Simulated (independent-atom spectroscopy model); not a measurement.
# Na₂CaP₂O₇: X-ray fluorescence

Material: Na₂CaP₂O₇, density 2.633 g/cm³ (from a DFT-relaxed cell). Calculated with the Sherman equation for a thick sample under monochromatic light: primary fluorescence only, ideal detector. Only a fixed set of main lines is modelled (Kα, Kβ; from Sc Lℓ, Lη, Lα, Lβ1-4,6,15, Lγ1-3; from Gd Mα and Mβ, which are rough), and Siegbahn partners within 80 eV are merged at their weighted mean. Lines under 1 keV or 0.3 % are left out.

Conditions: 17.479 keV photons, incidence 30°, take-off 60° from the surface.

```
energy (keV)  assignment  relative intensity  depth (μm)
       2.010     P Kα1,2                 9.8         4.3
       2.136     P Kβ1,3                0.52         5.1
       3.690    Ca Kα1,2               100.0          11
       4.013    Ca Kβ1,3                15.7          14
```

The depth is the 1/e sampling depth of each line in this geometry.

Question: How do the shares of the listed intensity compare with the atomic fractions?

Answer: Ca: 91.8 % of the intensity, 8.3 % of the atoms; P: 8.2 % of the intensity, 16.7 % of the atoms. Excitation, fluorescence yield and absorption in the matrix differ from line to line. No peak is listed for Na, O (not excited, outside the range or under the cut).
